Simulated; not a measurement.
TaAgS3:
```yaml
crystal:
  lattice:
    - [1.69354, -7.06840, 0.00000]
    - [1.69354, 7.06840, 0.00000]
    - [0.00000, 0.00000, 7.78168]
  atoms:
    - { symbol: Ag, position: [0.00005, 0.99995, 0.75972] }
    - { symbol: Ag, position: [0.99995, 0.00005, 0.25972] }
    - { symbol: S, position: [0.10376, 0.89624, 0.00981] }
    - { symbol: S, position: [0.89624, 0.10376, 0.50981] }
    - { symbol: S, position: [0.32657, 0.67343, 0.83052] }
    - { symbol: S, position: [0.67343, 0.32657, 0.33052] }
    - { symbol: Ta, position: [0.73732, 0.26268, 0.00982] }
    - { symbol: Ta, position: [0.26268, 0.73732, 0.50982] }
    - { symbol: S, position: [0.32656, 0.67344, 0.18913] }
    - { symbol: S, position: [0.67344, 0.32656, 0.68913] }
```

Relaxed with r²SCAN.

Q: Map the valence electron density (e/Å³), cut off at 1 on the plane through (0.000, 1.000, 0.760) spanned by u = [0, 0, 1] and v = [1, -1, 0] in lattice vectors, from DFT-r²SCAN with PAW potentials.

A: x is the fraction of u, y of v (the angle between them is 90°; rows are the nearest grid lines); atoms in the plane: Ag at (0.00, 0.00), Ag at (0.50, 1.00), S at (0.25, 0.10), S at (0.75, 0.90), S at (0.07, 0.33), S at (0.57, 0.67), Ta at (0.25, 0.74), Ta at (0.75, 0.26), S at (0.43, 0.33), S at (0.93, 0.67).
```
|9999962111111139999999999311111112699999|
|9999410000000012699999965567898875459999|
|4432100000000001123443334799999998643344|
|0000000000000000000000123699866998421000|
|0001111111111111110000001124555432100000|
|1111138999999952111111111111111111111111|
|2222269999999993222223333322111223333332|
|9964349999999963457999789985322469997899|
|9853211112221111246999789974212359997899|
|2110000000000000001234443211000012344432|
|1000000000000000000011111000000000111111|
|0000000000000000000000000000000000000000|
|0000000000000000000000000000000000000000|
|0111110000000001111100000000000000000000|
|2344432100001123444321000000000000000112|
|9988999532124799879996421111222111113589|
|9987999642235899879998543699999999434699|
|2333333221112233333222223999999999622222|
|1111111111111111111111112599999998311111|
|0000012345554211000000111111111111111000|
|0001248997689963210000000000000000000000|
|4433458999999974333443211000000000012344|
|9999545788987655699999962100000000149999|
|9999962111111139999999999311111112699999|
```
Scale: ten equal steps from 0.014 (start of '0') to 1.00 (end of '9'), in the order '0123456789'; x runs from 0.000 to 1.00, y from 0.000 (bottom) to 1.00 (top).

The density is the valence pseudo-density with augmentation charge, so density and ELF within about 1 Å of a nucleus are not all-electron values.

Space group Cmc2₁, with the relaxed positions very close to Cmcm. The workflow started from an entry of the Crystallography Open Database (COD), which files this formula under 2 space groups. Its standing as an ambient phase is unchecked. The r²SCAN relaxation kept the symmetry of its start; its stability against distortions is not shown here. The run is not spin-polarised. Scalar-relativistic: spin–orbit coupling is off unless named, which matters more the heavier the elements.

Potentials: the later of the program's two PAW sets. The files were generated under PBE; for other functionals the program regenerates the frozen cores, and for LDA and PBEsol the local potential too.
